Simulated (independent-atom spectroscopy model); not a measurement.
**X-ray reflectivity of NbN / ZnSe / GaAs**

Calculated: specular X-ray reflectivity by Parratt recursion with Névot-Croce roughness and Henke factors; no beam divergence or background; θ is the grazing angle of incidence, not 2θ. Photon energy 8047.8 eV; layers from the top.

```tsv
layer	density (g/cm³)	thickness (nm)	roughness of its top (nm)
NbN	8.22	2.3	0.32
ZnSe	5.2	10.2	0.43
GaAs	5.32	substrate	0.47
```

```
θ (°)  log₁₀ R
  0.1    -0.01
 0.15    -0.02
  0.2    -0.03
 0.25    -0.05
  0.3    -0.11
 0.35    -0.76
  0.4    -1.03
 0.45    -1.23
  0.5    -1.41
 0.55    -1.57
  0.6    -1.70
 0.65    -1.82
  0.7    -1.92
 0.75    -2.03
  0.8    -2.14
 0.85    -2.25
  0.9    -2.36
 0.95    -2.46
    1    -2.55
 1.05    -2.65
  1.1    -2.75
 1.15    -2.85
  1.2    -2.97
 1.25    -3.08
  1.3    -3.19
 1.35    -3.30
  1.4    -3.40
 1.45    -3.51
  1.5    -3.63
 1.55    -3.76
  1.6    -3.89
 1.65    -4.01
  1.7    -4.13
 1.75    -4.23
  1.8    -4.34
 1.85    -4.44
  1.9    -4.54
 1.95    -4.61
    2    -4.67
 2.05    -4.70
  2.1    -4.72
 2.15    -4.74
  2.2    -4.77
 2.25    -4.79
  2.3    -4.81
 2.35    -4.83
  2.4    -4.84
 2.45    -4.86
  2.5    -4.89
 2.55    -4.93
```

The reflectivity stays below one half from 0.35° on. Away from its ends the grid shows no minima deeper than 0.02 in log₁₀ R, and log₁₀ R is -4.9 at 2.55°.
